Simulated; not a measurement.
An unnamed-code run. Input:

Unnamed-code input:
```yaml
crystal:
  lattice:
    - [0.0, 2.762830385, 2.762830385]
    - [2.762830385, 0.0, 2.762830385]
    - [2.762830385, 2.762830385, 0.0]
  atoms:
    - { symbol: Ca, position: [0.0, 0.0, 0.0] }
kpoints:
  mp_grid: { grid: [13, 13, 13] }
  band_path:
    path:
      - [[0.0, 0.0, 0.0], [0.5, 0.0, 0.5], [0.625, 0.25, 0.625]]  # Γ-X-U
      - [[0.375, 0.375, 0.75], [0.0, 0.0, 0.0], [0.5, 0.5, 0.5], [0.5, 0.25, 0.75], [0.5, 0.0, 0.5]]  # K-Γ-L-W-X
    npoints: 18
basis: { xc_grid: 2 }
hamiltonian:
  xc: pbe
  pseudopotentials: { kind: paw }
scf:
  n_extra_bands: 8
  convergence: { dr2_threshold: 0.0000000001 }
  occupations: { method: gaussian, width: 0.1 }
checkpoint: { write: metal.run }
output:
  forces: true
  stress: true
  eigenvalues: true
  cutoff_correction: 700 eV
  dos:
    e_range: [-15.0, 12.0]
    de: 0.05
    nscf_kmesh: { grid: [19, 19, 19] }
    projected: { site_lists: { cell: [Ca] } }
```

Output (shortened):

```
Pseudopotentials: kind: paw
Pseudopotential: Ca, paw, valence charge 10
Functional definition: PBE
Crystal: 1 atoms, lattice volume = 42.179 Å³
Basis set: ecut = 420 eV, 869 PW (Γ), exchange–correlation on 54×54×54 points (8 copies of the dense FFT grid, shifted against one another)
Bands: 13, of which v1, the nominal top of the filled ones, is band 5 counted from 1 (4 counted from 0)
Symmetry: 48 space group operations
Space group: Fm-3m (ITA 225), of the structure as read, at distance tolerance 3.5e-5 Å
k-points: 84 of 2197
Initial wavefunctions: pseudopotential atomic-orbital guess
Eigensolver: davidson
Functional: x = pbe(κ = 0.804, μ = 0.2195149727645171), c = pbe(β = 0.06672455060314922)
SCF iter   1: F=—  HF=-1816.863129 eV  |F-HF|=—  |Δ(HF+E_count)|=         —  Δρ=8.74e-4  dr2=3.98e-4  ethr=1.77e-3  ⟨swp⟩=7.5  Hψ=8651  notcnv=0  defer=25
all-band conjugate gradients solve this SCF's bands
preconditioner: auto → none
SCF iter   2: F=—  HF=-1816.863091 eV  |F-HF|=—  |Δ(HF+E_count)|=   3.84e-5  Δρ=5.45e-4  dr2=1.54e-4  ethr=3.98e-6  ⟨swp⟩=2.2  Hψ=2106  notcnv=0  defer=31
SCF iter   3: F=—  HF=-1816.863159 eV  |F-HF|=—  |Δ(HF+E_count)|=   6.78e-5  Δρ=2.08e-4  dr2=2.40e-5  ethr=1.54e-6  ⟨swp⟩=1.8  Hψ=966  notcnv=0  defer=31
SCF iter   4: F=—  HF=-1816.863149 eV  |F-HF|=—  |Δ(HF+E_count)|=   1.02e-5  Δρ=6.84e-5  dr2=1.87e-6  ethr=2.40e-7  ⟨swp⟩=2.4  Hψ=1262  notcnv=0  defer=31
SCF iter   5: F=—  HF=-1816.863148 eV  |F-HF|=—  |Δ(HF+E_count)|=   9.00e-7  Δρ=9.40e-6  dr2=4.42e-8  ethr=1.87e-8  ⟨swp⟩=2.0  Hψ=1316  notcnv=0  defer=31
SCF iter   6: F=—  HF=-1816.863148 eV  |F-HF|=—  |Δ(HF+E_count)|=   4.12e-7  Δρ=3.07e-6  dr2=4.70e-9  ethr=4.42e-10  ⟨swp⟩=2.4  Hψ=1268  notcnv=0  defer=31
SCF iter   7: F=-1816.863148 eV  HF=-1816.863148 eV  |F-HF|=5.82e-11  |Δ(HF+E_count)|=   2.39e-9  Δρ=3.60e-7  dr2=6.50e-11  ethr=1.00e-12  ⟨swp⟩=6.7  Hψ=5507  notcnv=0
SCF 1 converged in 7 iterations: F = -1816.863148 eV  dr2 = 6.50e-11
NSCF: frozen V_eff on 110 k-points
NSCF: frozen V_eff on 220 k-points
SCF converged after 7 iterations
Free energy (F): -1816.863148 eV
Harris-Foulkes:  -1816.863148 eV  (|F-HF|=5.82e-11)
Internal energy: -1816.855508 eV  (E = F + TS)
E sigma→0 (E₀):  -1816.859328 eV
Entropy (-TS):   -0.007640 eV (-7.640 meV/atom)
Estimated correction to a cutoff of 700 eV: -0.000388 eV
Fermi energy:    4.947653 eV
--- Per-component energies (eV) ---
  E_band       = -175.247396
  E_kinetic    = 275.498485
  E_local      = -848.401426  (includes V_loc(G=0)·N_el)
  E_nonlocal   = 63.652033
  E_hartree    = 283.921351
  E_xc         = -135.886920
  E_vxc        = -169.373483  (∫ρ·V_xc dr)
  E_paw        = -858.240892  (= ΣΔE_a)
  E_vpaw       = -64.465438  (= ΣTr[D̂ρ^β])
  E_aug_tail   = -0.000006  (compensation charges beyond the density's cutoff)
  E_ewald      = -597.398132
  E_smearing   = -0.007640  (= −TS)
  E_closure    = 0.000000  (closes the sum)
  Σ components = -1816.863148   (vs F -1816.863148, Δ=0.00e0)
  [band-id]    e_kinetic+e_local+e_nonlocal+2·e_hartree+e_vxc+e_vpaw+e_augmentation_tail = -175.247134   (vs E_band -175.247396, Δ=2.62e-4)
--- Forces (eV/Å), atoms counted from 1 ---
  atom   1  Ca     0.00000000     0.00000000     0.00000000
  max |Σ_I F_I| component: 0.0 eV/Å
--- Stress (GPa, compression-positive) ---
       -0.000064       0.000000       0.000000
        0.000000      -0.000064       0.000000
        0.000000       0.000000      -0.000064
  P = ⅓ Tr σ = -0.0001 GPa (-0.001 kbar)
  The stress holds the Pulay correction. Without it, at fixed plane waves, as pw.x and ABINIT print it: P = -0.0064 GPa
  The stress includes an estimate of the error left by incomplete SCF convergence (largest component -0.0003 GPa).
--- Band table (eV; the first three rows and the last of 84) ---
  k-point 0: bands = ["-37.0831", "-17.9991", "-17.9991", "-17.9991", "0.9247", "7.2813", "7.2813", "7.2813", "8.3487", "8.3487", "14.0368", "16.0437", "16.0437"]
  k-point 1: bands = ["-37.0823", "-18.0071", "-18.0002", "-18.0002", "1.0258", "7.1719", "7.3199", "7.3199", "8.3150", "8.3150", "14.1595", "15.2655", "16.1199"]
  k-point 2: bands = ["-37.0801", "-18.0292", "-18.0032", "-18.0032", "1.3234", "6.8801", "7.4025", "7.4025", "8.2613", "8.2613", "13.8407", "14.5753", "16.2775"]
  k-point 83: bands = ["-37.0652", "-18.0951", "-18.0836", "-18.0488", "5.0628", "5.6299", "5.6668", "7.5830", "9.1428", "9.8157", "10.3641", "10.4395", "11.8714"]
  band table: 13 of 13 bands, residual norms ≤ 1.0e-3 eV
```

Cost: very roughly 7 core-seconds on shared cores.

The cell was relaxed with PBE under the symmetry of its start.

Potentials: the later of the program's two PAW sets.

The unnamed code is a plane-wave DFT program.
